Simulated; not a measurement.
K2O:
```cif
data_K8O4
_chemical_formula_sum 'K8 O4'
_space_group_name_H-M_alt 'Fm-3m'
_space_group_IT_number 225
_space_group_name_Hall '-F 4 2 3'
_cell_length_a 6.18300
_cell_length_b 6.18300
_cell_length_c 6.18300
_cell_angle_alpha 90.000
_cell_angle_beta 90.000
_cell_angle_gamma 90.000
loop_
_atom_site_label
_atom_site_type_symbol
_atom_site_symmetry_multiplicity
_atom_site_Wyckoff_symbol
_atom_site_fract_x
_atom_site_fract_y
_atom_site_fract_z
_atom_site_occupancy
K1 K 8 c 0.25000 0.25000 0.25000 1
O1 O 4 a 0.00000 0.00000 0.00000 1
```
(The calculation used a cell of 3 atoms; values per cell refer to that cell.)

Relaxed with LDA.

Question: Decompose the optical modes at the zone centre into irreducible representations, and say which are infrared and Raman allowed.

Answer: Point group m-3m: Γ_opt = T1u + T2g. Infrared: T1u. Raman: T2g.

Question: Assign frequencies (DFPT, LDA in a plane-wave PAW code; without the LO–TO term).

Answer: T2g 164, T1u 234 cm⁻¹.

Symmetry was held in the LDA relaxation; phonons on a q-mesh show no instability.

Potentials: the later of the program's two PAW sets.
